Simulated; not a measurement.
Input and command of a calculation (plane waves; scalar-relativistic PAW potentials unless the input names others):

```yaml
crystal:
  lattice:
    - [4.2885805798, 0.0, 0.0]
    - [-2.1442902899, 3.7140197283, 0.0]
    - [0.0, 0.0, 6.6157128067]
  atoms:
    - { symbol: "Y", position: [0.0, 0.0, 0.0] }
    - { symbol: Al, position: [0.3333333333, 0.6666666667, 0.6463778808] }
    - { symbol: Al, position: [0.6666666667, 0.3333333333, 0.3536221192] }
    - { symbol: Ge, position: [0.3333333333, 0.6666666667, 0.2579603908] }
    - { symbol: Ge, position: [0.6666666667, 0.3333333333, 0.7420396092] }
basis:
  ecutwfc: 420
kpoints:
  mp_grid: { grid: [9, 9, 5] }
hamiltonian:
  Xc: pbe
scf:
  occupations: { method: gaussian, width: 0.1 }
  max_iter: 50
output:
  forces: true
  eigenvalues: true
  stress: true
```

```bash
dft run input.yaml --threads 2 --pin off --max-ram 6144MiB --backend cpu --events-out ev --progress --plain --runs-dir out
```

What will the program do with this input?

The program refuses it, because of a misspelt key (the key hamiltonian.xc typed as Xc). With the key spelt rightly it is accepted.

Abridged log:
```
Error: YAML parse error: error: line 17 column 3: unknown field `Xc`, expected one of xc, dispersion, noncollinear_xc, pseudopotentials, hubbard, deformation_potential_offset, integrals
  --> <input>:17:3
   |
15 |   mp_grid: { grid: [9, 9, 5] }
16 | hamiltonian:
17 |   Xc: pbe
   |   ^ unknown field `Xc`, expected one of xc, dispersion, noncollinear_xc, pseudopotentials, hubbard, deformation_potential_offset, integrals
18 | scf:
19 |   occupations: { method: gaussian, width: 0.1 }
   |
```